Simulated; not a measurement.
SnSe2: a run for the field gradients

```yaml
crystal:
  lattice:
    - [3.811, 0.0, 0.0]
    - [-1.9055, 3.3004228138, 0.0]
    - [0.0, 0.0, 6.136]
  atoms:
    - { symbol: Sn, position: [0.0, 0.0, 0.0] }
    - { symbol: Se, position: [0.3333333333, 0.6666666667, 0.2616066491] }
    - { symbol: Se, position: [0.6666666667, 0.3333333333, 0.7383933509] }
kpoints:
  mp_grid: { grid: [8, 8, 5] }
scf:
  occupations: { method: fermi_dirac, width: 0.02 }
  max_iter: 50
hamiltonian:
  xc: pbe
  pseudopotentials: { kind: paw, frozen_core: stored }
output:
  forces: true
  stress: true
  populations: true
  efg: { quadrupole_moments_barn: { Sn: -0.132 } }
magnetization:
  spin_polarized: "yes please"
```

The quadrupole moment typed for Sn is that of the 23.9 keV Mössbauer state of ¹¹⁹Sn; the ground state has I = 1/2 and no quadrupole moment.

```sh
dft run input.yaml --threads 1 --pin off --max-ram 3072MiB --backend cpu --events-out ev --progress --plain --runs-dir out
```

Problem. Does this calculation finish, and if not, why?

Solution. The program refused the input. The input holds a value of the wrong type. The program says:

```
Error: YAML parse error: error: line 24 column 19: invalid boolean (strict mode expects true/false)
  --> <input>:24:19
   |
22 |   efg: { quadrupole_moments_barn: { Sn: -0.132 } }
23 | magnetization:
24 |   spin_polarized: "yes please"
   |                   ^ invalid boolean (strict mode expects true/false)
```

Against a sound input the change was `magnetization.spin_polarized`: not typed → yes please; `scf.max_iter`: not typed → 50.

With the sound settings the run converges and gives V_zz (10²¹ V/m²) Sn 0.084 (η 0.00), Se -4.45 (η 0.00). These hold for the positions as typed, which a relaxation reached. Without spin–orbit coupling (the program notes it for Sn) the gradients can shift by some per cent, and by up to a factor of two, as the program warns. With a gap of 0.6 eV on this mesh, small gradients can still move by 0.1 × 10²¹ V/m² or more as the k-mesh gets denser.
